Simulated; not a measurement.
## Is this Ge4MoW stable against decomposition?

The calculation used DFT PBE, scalar-relativistic, plane waves, PAW. All cells share a 420 eV cutoff and Γ-centred k meshes spaced at most about 0.3 Å⁻¹ (about 0.25 or finer for metals, 2π included). No spin polarisation.

Formation energies are uncorrected and refer to the elements' standard structures at the same level.

These are static total energies at zero pressure. These runs have no spin–orbit coupling, which can matter for W.

The competitors are the elements and 6 reference phases of this chemical system (from databases or known types: Ge2Mo, Ge2W, Ge3Mo5, Ge3W5, GeMo3, MoW), relaxed at the same level; other known phases may be missing.

The candidate was reached from: Mo/W ordered on a cell of Ge2Mo.

Space group P4/mmm (No. 123). a = 3.340 Å, b = 3.340 Å, c = 8.288 Å, α = 90.00°, β = 90.00°, γ = 90.00°
| atom | site | symmetry | x | y | z |
| --- | --- | --- | --- | --- | --- |
| Ge | 2g | 4mm | 0.0000 | 0.0000 | 0.6627 |
| Ge | 2h | 4mm | 0.5000 | 0.5000 | 0.1614 |
| Mo | 1a | 4/mmm | 0.0000 | 0.0000 | 0.0000 |
| W | 1d | 4/mmm | 0.5000 | 0.5000 | 0.5000 |

The lowest competing mixture at this composition:

```json
{"phase": "Ge", "space group": "-", "source": "element", "share of atoms": "0.3333", "ΔE_f (eV/atom)": "-0.0032"}
{"phase": "W", "space group": "-", "source": "element", "share of atoms": "0.1667", "ΔE_f (eV/atom)": "0.000"}
{"phase": "Ge2Mo", "space group": "Pnma (No. 62)", "source": "COD", "share of atoms": "0.5000", "ΔE_f (eV/atom)": "-0.162"}
```

The lowest database cell of Ge (-0.0032) lies slightly below the reference, hence the non-zero entry.

Task: What are the hull's energy here, the candidate's formation energy and its margin?

Result: The hull lies at -0.082 eV/atom, the weighted sum of the last column. The candidate has -0.036 eV/atom, which is 46 meV/atom above it. The candidate matches no cell in the subsets of the Crystallography Open Database and the Materials Project at hand. Such a margin is small enough for a metastable phase. Whether it is a true minimum wasn't tested by phonons.
